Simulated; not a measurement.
# TaSb (NiAs-type structure)

Computed with an electronic-structure code (plane waves, PAW, 420 eV cutoff): PBE, scalar-relativistic, no spin polarisation, Γ-centred 10×10×6 mesh, 0.05 eV Gaussian smearing. The datasets are the program's generated set soft_2.

```
Ta Sb
1.0
     4.24663    0.00000    0.00000
    -2.12332    3.67769    0.00000
     0.00000    0.00000    5.92135
Ta Sb
2 2
Direct
  0.00000 0.00000 0.00000
  0.00000 0.00000 0.50000
  0.33333 0.66667 0.25000
  0.66667 0.33333 0.75000
```

The start was a prototype's sites filled with these elements, not a measured cell.

The run above is the reference. The same cell was run again with other input settings; several of them aren't fit for production, so the rows show the settings' effect and aren't properties of the material.

```tsv
keys changed	outcome	ΔE (meV/atom)	P (GPa)	gap on the mesh (eV)	cell moment (μB)	largest force component (eV/Å)	SCF iterations	rough core-seconds	new warnings
none (reference)	converged	0.0	0.0	metal	–	0.000	–	–	–
scf.convergence.dr2_threshold: 0.0001; basis.ecutrho_ratio: 4 → 6; scf.eigensolver.kind: "davidson"; basis.precision: "f64"	converged	0.0	0.0	metal	–	0.000	6	16	force scf threshold loose; stress scf threshold loose
scf.algorithm: "direct_min"; scf.convergence.dr2_threshold: 1e-06	converged	0.0	0.0	metal	–	0.000	4	25	force scf threshold loose; stress scf threshold loose
```

These changes also left energy (to 0.1 meV/atom), pressure, gap, moment and forces as in the reference: scf.lower_state_search: "standard" | basis.ecutrho_ratio: 4 → 9 | scf.occupations.method: "gaussian" → "cold" | scf.convergence.dr2_threshold: 1e-08 | basis.ecutrho_ratio: 4 → 12.

ΔE is the energy with the smearing extrapolated to zero. It is left out where the change alters the Hamiltonian or the spin treatment. The varied runs start from atomic densities (corrected by the program's trained start where that serves), with the default search for lower states unless a row changes it.

Question: What happens with these changes: basis.ecutwfc: 420 → "40.4 Ry"; scf.convergence.dr2_threshold: 1e-09; basis.xc_grid: 2?

Answer: outcome converged, ΔE (meV/atom) -1.1, P (GPa) 0.0, gap on the mesh (eV) metal, largest force component (eV/Å) 0.000, SCF iterations 8, rough core-seconds 20, new warnings stress scf threshold loose.

1 further run (cut off, refused for memory, with changed atoms or starts, or in doubt) is left out.

At this volume the pressure is 0.01 GPa.

Of the reference: For elements this heavy, spin–orbit coupling would shift levels and gaps; it isn't included here.

Hardware for the timed runs behind this: 2 threads of Arm Neoverse V1. The hosts were shared, and the program was a development build.
